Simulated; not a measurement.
CdSe (rock salt, Fm-3m), a = b = c = 5.737 Å, α = β = γ = 90.00°; the cell used has 2 atoms.

Relaxed with PBE.

Question: Decompose the optical modes at the zone centre into irreducible representations, and say which are infrared and Raman allowed.

Answer: Point group m-3m: Γ_opt = T1u. Infrared: T1u. Raman: none.

Question: Assign frequencies (DFPT, DFT-PBE with PAW potentials).

Answer: T1u 82 cm⁻¹.

This is a known high-pressure phase of the composition, computed here at zero pressure and temperature. Symmetry was held in the PBE relaxation; of distortions, only those at the zone centre were tested. As this level gives no gap, phonon frequencies hold no LO–TO term and depend on the k-mesh and smearing (Fermi–Dirac, 0.1 eV here).

Potentials: the later of the program's two PAW sets.
